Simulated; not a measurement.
**Stress against strain in Li**

```
CELL_PARAMETERS angstrom
-1.75000 1.75000 1.75000
1.75000 -1.75000 1.75000
1.75000 1.75000 -1.75000
ATOMIC_POSITIONS crystal
Li 0.00000 0.00000 0.00000
```

The structure is an experimental refinement, used without relaxation.

Level of theory: DFT, LDA, all-electron LAPW, scalar-relativistic.

Settings: a Γ-centred 13×13×13 k mesh, Fermi–Dirac smearing of 0.05 eV, basis error target 0.25 meV/atom, no spin polarisation.

The strain is applied along the Cartesian axes of the cell as listed (the other components stay zero). Fractional coordinates are held (clamped ions).

σ is the change of stress from the unstrained cell, whose pressure is -1.49 GPa (positive in compression); in σ tension is positive, so slopes are stress–strain coefficients at that pressure. In a metal the k mesh adds noise.

Only quantities that a quadratic follows smoothly over the whole series are listed; rougher ones are left out.

```
    εzz  σzz (GPa)  σxx (GPa)
-0.0200      -0.26      -0.18
-0.0100      -0.13      -0.09
 0.0000       0.00       0.00
 0.0200       0.21       0.17
```

Fit the series and read off the stiffness at zero strain.

Least-squares fits y = p0 + p1 x + p2 x² to the rows give σzz (GPa): p1 = 11.8, p2 = -57; σxx (GPa): p1 = 8.76, p2 = -11. So C11 = 12 GPa and C12 = 9 GPa, which gives B = (C11 + 2 C12)/3 = 10 GPa.

One run, at εzz = 0.0100, is withheld. Predict its row.

The fits give 0.11, 0.09; the run gave 0.11, 0.09.

Run times: 5 timed runs behind this needed 1.9 to 3.2 s of wall time each (median 3.2 s), on one thread of Arm Neoverse V1. Launch command: `dft run input.yaml --threads 1 --pin off --max-ram 3072MiB --backend cpu --events-out ev --progress --plain --runs-dir out`. The hosts were shared with other jobs. The program was a development build.
